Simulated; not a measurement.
How far is this AsS2 from the hull?

Level of theory: DFT PBE, scalar-relativistic, plane waves, PAW. All cells share a 420 eV cutoff and Γ-centred k meshes spaced about 0.3 Å⁻¹ or finer (0.25 for metals, 2π included). No spin polarisation.

The zero of energy is the elements' standard structures at the same level; no fitted shifts are applied.

Temperature and zero-point effects are left out. No dispersion correction is applied, so the spacing and binding between layers, chains or molecules are poorly described (AsS2 R-3m, As2S3 P2_1/c). In AsS2 R-3m an odd number of electrons in the primitive cell allows no gap without spin; a larger cell or a magnetic state could open one. The reference forms of As and S are held partly by dispersion forces, which this level lacks.

The competitors are the elements and 5 reference phases of this chemical system (from databases or known types: As2S3, As4S3, As4S5, As8S9, AsS), relaxed at the same level; other known phases may be missing.

The candidate was reached from: cadmium chloride type (R-3m).

```
CELL_PARAMETERS angstrom
1.73764 1.00323 6.45545
-1.73764 1.00323 6.45545
0.00000 -2.00645 6.45545
ATOMIC_POSITIONS crystal
As 0.00000 0.00000 0.00000
S 0.74216 0.74216 0.74216
S 0.25784 0.25784 0.25784
```

Question: Where does it stand against these competitors?

Answer: Not stable. Its formation energy is 0.045 eV/atom. The lowest competing mixture at this composition is this:

```tsv
phase	space group	source	share of atoms	ΔE_f (eV/atom)
S	-	element	0.1667	-0.0011
As2S3	P2_1/c (No. 14)	COD	0.8333	-0.142
```

The lowest database cell of S (-0.0011) lies slightly below the reference, hence the non-zero entry.

The mixture lies at -0.119 eV/atom, and the candidate lies 164 meV/atom above it (163 meV/atom from unrounded values). The candidate matches no cell in the subsets of the Crystallography Open Database and the Materials Project at hand. It is metastable at best. Phonons aren't part of this comparison. It has the cadmium chloride type.
